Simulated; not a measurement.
TlCl in space group Cmcm (No. 63; Tl on 4c, Cl on 4c) at seven volumes, the unnamed program at the LDA level (PAW), shape and atoms relaxed at each. One row is withheld.

```json
[
 {"V (Å³/atom)": "24.653", "P (GPa)": "?"},
 {"V (Å³/atom)": "25.466", "P (GPa)": "2.09"},
 {"V (Å³/atom)": "26.278", "P (GPa)": "0.95"},
 {"V (Å³/atom)": "27.091", "P (GPa)": "0.00"},
 {"V (Å³/atom)": "27.904", "P (GPa)": "-0.75"},
 {"V (Å³/atom)": "28.716", "P (GPa)": "-1.35"},
 {"V (Å³/atom)": "29.529", "P (GPa)": "-1.73"}
]
```

### Question
Fit the shown pressures and predict the withheld one.

### Answer
P = (3/2)B₀(x^(7/2) − x^(5/2))[1 + (3/4)(B′ − 4)(x − 1)] with x = (V₀/V)^(2/3). Least squares on the six rows gives V₀ = 27.083 Å³/atom, B₀ = 27.6 GPa, B′ = 7.01. At V = 24.653, x = 1.0647 and P = 3.59 GPa. The run itself gave 3.41 GPa.

The first step of the workflow began from a Materials Project structure, measured or hypothetical; the Crystallography Open Database copy checked does not list it. COD files the formula under space group No. 221, so this cell is another polymorph or a model. Whether it is the stable phase at ambient conditions was not checked. Symmetry was held in the LDA relaxation; its stability against distortions is not shown here. TlCl is an ionic crystal, computed here without a dispersion correction. Scalar-relativistic: spin–orbit coupling is off unless named, which matters more the heavier the elements.

Potentials: the later of the program's two PAW sets.
